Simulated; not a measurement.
A run. Input:

Input:
```yaml
crystal:
  lattice:
    - [2.5822252007, 0.0, 0.0]
    - [0.0, 2.5822252007, 0.0]
    - [0.0, 0.0, 5.9689702703]
  atoms:
    - { symbol: C, position: [0.0, 0.0, 0.75] }
    - { symbol: C, position: [0.0, 0.0, 0.25] }
    - { symbol: C, position: [0.5, 0.0, 0.8879166367] }
    - { symbol: C, position: [0.5, 0.0, 0.1120833633] }
    - { symbol: C, position: [0.0, 0.5, 0.3879166367] }
    - { symbol: C, position: [0.0, 0.5, 0.6120833633] }
kpoints:
  mp_grid: { grid: [16, 16, 7] }
hamiltonian:
  xc: pbesol
  pseudopotentials: { paw: { folder: ./paw }, kind: paw }
scf:
  occupations: { method: fermi_dirac, width: 0.1 }
phonons:
  method: dfpt
  response_accuracy: low
  eigenvectors: true
  rigid_motions: translations
```

Output (shortened):

```
Pseudopotential: C, paw, valence charge 4
Functional definition: PBEsol
Crystal: 6 atoms, lattice volume = 39.800 Å³
Basis set: ecut = 420 eV, 767 PW (Γ), exchange–correlation on 36×36×80 points (8 copies of the dense FFT grid, shifted against one another)
Bands: 18, of which v1, the nominal top of the filled ones, is band 12 counted from 1 (11 counted from 0)
Symmetry: 16 space group operations
k-points: 324 of 1792 (irreducible under 4 space group operations, time reversal used)
SCF iter   1: F=—  HF=-1479.442638 eV  |F-HF|=—  |Δ(HF+E_count)|=         —  Δρ=1.37e-1  dr2=5.82e0  ethr=3.10e-3  ⟨swp⟩=6.1  Hψ=28622  notcnv=0  defer=40
preconditioner: auto → none
SCF iter   2: F=—  HF=-1477.974219 eV  |F-HF|=—  |Δ(HF+E_count)|=    1.47e0  Δρ=8.06e-2  dr2=2.21e0  ethr=3.10e-3  ⟨swp⟩=2.1  Hψ=13285  notcnv=0  defer=360
SCF iter   3: F=—  HF=-1477.028007 eV  |F-HF|=—  |Δ(HF+E_count)|=   9.46e-1  Δρ=6.89e-3  dr2=8.36e-3  ethr=3.10e-3  ⟨swp⟩=2.4  Hψ=11189  notcnv=0  defer=360
SCF iter   4: F=—  HF=-1477.035206 eV  |F-HF|=—  |Δ(HF+E_count)|=   7.20e-3  Δρ=1.97e-3  dr2=1.60e-3  ethr=3.48e-5  ⟨swp⟩=2.7  Hψ=12163  notcnv=0  defer=320
SCF iter   5: F=—  HF=-1477.034749 eV  |F-HF|=—  |Δ(HF+E_count)|=   4.57e-4  Δρ=1.94e-4  dr2=1.23e-5  ethr=6.68e-6  ⟨swp⟩=2.1  Hψ=8716  notcnv=0  defer=320
SCF iter   6: F=—  HF=-1477.034757 eV  |F-HF|=—  |Δ(HF+E_count)|=   7.55e-6  Δρ=3.19e-5  dr2=3.35e-7  ethr=5.14e-8  ⟨swp⟩=2.1  Hψ=9491  notcnv=0  defer=320
SCF iter   7: F=—  HF=-1477.034756 eV  |F-HF|=—  |Δ(HF+E_count)|=   6.89e-7  Δρ=8.59e-6  dr2=2.92e-8  ethr=1.40e-9  ⟨swp⟩=2.0  Hψ=8934  notcnv=0  defer=320
SCF iter   8: F=—  HF=-1477.034756 eV  |F-HF|=—  |Δ(HF+E_count)|=   1.17e-8  Δρ=1.22e-6  dr2=5.07e-10  ethr=1.22e-10  ⟨swp⟩=2.1  Hψ=8890  notcnv=0  defer=320
SCF iter  10: F=-1477.034756 eV  HF=-1477.034756 eV  |F-HF|=0.00e0  |Δ(HF+E_count)|=    0.00e0  Δρ=1.84e-8  dr2=1.09e-13  ethr=1.00e-12  ⟨swp⟩=10.7  Hψ=29717  notcnv=0
SCF 1 converged in 10 iterations: F = -1477.034756 eV  dr2 = 1.09e-13
DFPT response loops at Γ: preconditioner auto → Kerker (q_TF=auto, 2.508 Å⁻¹) (partly filled bands, converged f_vac=0.000) …
SCF converged after 10 iterations
Free energy (F): -1477.034756 eV
Harris-Foulkes:  -1477.034756 eV  (|F-HF|=0.00e0)
Internal energy: -1477.011796 eV  (E = F + TS)
E sigma→0 (E₀):  -1477.023276 eV
Entropy (-TS):   -0.022960 eV (-3.827 meV/atom)
Fermi energy:    11.214751 eV
--- Per-component energies (eV) ---
  E_band       = 44.907052
  E_kinetic    = 531.097929
  E_local      = -480.120282  (includes V_loc(G=0)·N_el)
  E_nonlocal   = 140.195061
  E_hartree    = 123.978505
  E_xc         = -280.726124
  E_vxc        = -347.380317  (∫ρ·V_xc dr)
  E_paw        = -576.483018  (= ΣΔE_a)
  E_vpaw       = -46.842465  (= ΣTr[D̂ρ^β])
  E_aug_tail   = 0.000113  (compensation charges beyond the density's cutoff)
  E_ewald      = -935.080584
  E_core_change = 0.126603  (= ΣΔE_core)
  E_smearing   = -0.022960  (= −TS)
  E_closure    = 0.000000  (closes the sum)
  Σ components = -1477.034756   (vs F -1477.034756, Δ=0.00e0)
  [band-id]    e_kinetic+e_local+e_nonlocal+2·e_hartree+e_vxc+e_vpaw+e_augmentation_tail = 44.907051   (vs E_band 44.907052, Δ=-1.42e-6)
--- Band table (eV; the first three rows and the last of 324) ---
  k-point 0: bands = ["-9.6589", "-7.2630", "-5.7204", "0.8449", "2.9662", "4.6107", "4.6107", "6.6577", "6.6577", "8.4161", "10.6169", "10.6169", "14.3803", "15.3565", "16.6183", "17.1279", "17.1279", "18.4625"]
  k-point 1: bands = ["-9.5965", "-7.5946", "-5.2791", "0.1872", "3.6191", "4.6543", "4.6543", "6.5312", "6.5312", "8.2365", "10.8378", "10.8378", "14.4103", "15.2715", "16.6203", "16.6203", "16.7219", "18.3603"]
  k-point 2: bands = ["-9.4099", "-8.1581", "-4.3887", "-0.9716", "4.7560", "4.7696", "4.7696", "6.2510", "6.2510", "7.7170", "11.3778", "11.3778", "14.5009", "15.0752", "15.6749", "15.6749", "16.9825", "18.0860"]
  k-point 323: bands = ["-3.0255", "-3.0255", "-2.5807", "-2.1918", "0.1577", "0.1577", "3.2606", "3.2606", "3.5206", "4.4576", "4.7510", "5.2700", "11.5406", "12.8347", "16.3501", "16.3501", "20.1501", "21.5644"]
--- Phonons (Γ-DFPT): 5 representative perturbations + reference, on 324 of 1792 k-points (Σ response iterations 15) ---
  ASR residual: 3.493e-5 → 0.000e0 eV/Å²; symmetrization residual: 3.671e-6 eV/Å²
  ASR residual per site (eV/Å²): 1.14e-5 1.14e-5 3.49e-5 3.49e-5 3.49e-5 3.49e-5
  Γ frequencies (cm⁻¹): 0.00 0.00 0.00 385.14 385.14 601.78 601.78 756.53 756.53 907.43 942.18 1115.34 1115.34 1190.08 1190.08 1216.29 1525.87 1659.03
  non-analytic LO–TO correction: not included (Born effective charges unavailable; polar crystals: no LO–TO splitting at Γ)
```

Cost: roughly 90 core-seconds on shared cores.

Space group P4_2/mmc. The start of the workflow was typed in or built on a structure type; neither database checked (COD, Materials Project) lists it. It is not the phase usual at ambient conditions (space group No. 194, 227). The cell was relaxed with PBEsol under the symmetry of its start; of distortions, only those at the zone centre were tested. As this level gives no gap, phonon frequencies hold no LO–TO term and depend on the k-mesh and smearing (Fermi–Dirac, 0.1 eV here).

Potentials: the earlier of the program's two PAW sets. The files were generated under PBE; for other functionals the program regenerates the frozen cores, and for LDA and PBEsol the local potential too.

The program is a plane-wave DFT code.
